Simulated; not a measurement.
NiSb:
```cif
data_Ni2Sb2
_chemical_formula_sum 'Ni2 Sb2'
_space_group_name_H-M_alt 'P 1'
_space_group_IT_number 1
_cell_length_a 3.93009
_cell_length_b 3.93009
_cell_length_c 5.12373
_cell_angle_alpha 90.000
_cell_angle_beta 90.000
_cell_angle_gamma 120.000
loop_
_space_group_symop_operation_xyz
  'x, y, z'
loop_
_atom_site_label
_atom_site_type_symbol
_atom_site_fract_x
_atom_site_fract_y
_atom_site_fract_z
_atom_site_occupancy
Ni1 Ni 0.00000 0.00000 0.00000 1
Ni2 Ni 0.00000 0.00000 0.50000 1
Sb1 Sb 0.33333 0.66667 0.25000 1
Sb2 Sb 0.66667 0.33333 0.75000 1
```

This is the r²SCAN-relaxed structure.

Question: All from r²SCAN in a plane-wave PAW code, unless another level is named. Predict the electronic character.

Answer: metallic (no gap).

Question: What about the density of states at the Fermi level?

Answer: 0.42 states/eV per atom (mean over ±0.08 eV).

Question: And the formation energy from the elements (no fitted shifts)?

Answer: -0.26 eV/atom.

Space group P6_3/mmc (NiAs type). The cell was relaxed with r²SCAN under the symmetry of its start. The run is not spin-polarised. The references are the lowest solids computed at this level, not always the standard phases. Spin–orbit coupling is left out wherever it is not named.

Potentials: the later of the program's two PAW sets.
